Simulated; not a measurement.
SnS (rock salt)

```cif
data_SSn
_chemical_formula_sum 'Sn1 S1'
_space_group_name_H-M_alt 'P 1'
_space_group_IT_number 1
_cell_length_a 4.06146
_cell_length_b 4.06146
_cell_length_c 4.06146
_cell_angle_alpha 60.000
_cell_angle_beta 60.000
_cell_angle_gamma 60.000
loop_
_space_group_symop_operation_xyz
  'x, y, z'
loop_
_atom_site_label
_atom_site_type_symbol
_atom_site_fract_x
_atom_site_fract_y
_atom_site_fract_z
_atom_site_occupancy
Sn1 Sn 0.50000 0.50000 0.50000 1
S1 S 0.00000 0.00000 0.00000 1
```

The volume is varied about the relaxed value V₀ at fixed cell shape. Symmetry pins the atoms to their sites.

Level of theory: PBEsol (plane waves to 420 eV, PAW, scalar-relativistic). k mesh 14×14×14 (Γ-centred), Fermi-Dirac smearing 0.05 eV. Energies are smeared free energies. SnS was relaxed with its symmetry unable to fall. The relaxation of SnS began in P3_121 and ended in this group. This is one of several known forms of SnS; the measured ambient cells at hand have space group No. 62. The zero of ΔE is the relaxed starting cell. The last digit holds for this mesh only.

| V (Å³/atom) | ΔE (meV/atom) |
|---|---|
| 19.897 | 152.4 |
| 20.528 | 100.4 |
| 21.160 | 61.1 |
| 21.792 | 32.7 |
| 22.423 | 13.8 |
| 23.055 | 3.3 |
| 23.687 | 0.0 |
| 24.318 | 3.0 |
| 24.950 | 11.6 |
| 25.581 | 25.1 |
| 26.213 | 42.9 |
| 26.845 | 64.4 |
| 27.476 | 89.1 |

**Question.** What is the fitted pressure derivative B₀′?

**Answer.** 4.0.

**Question.** What bulk modulus B₀ follows from a third-order Birch-Murnaghan fit?

**Answer.** 60.3 GPa. Check by three points about V = 23.687 Å³/atom, step 1.263: d²E/dV² ≈ (14 − 2·0 + 12) meV / 1.263² = 0.0163 eV/Å⁶, and V·d²E/dV² × 160.2 = 61.8 GPa.

(A scan under strain: stresses follow from slopes of the energy per volume, elastic moduli from its curvatures.)
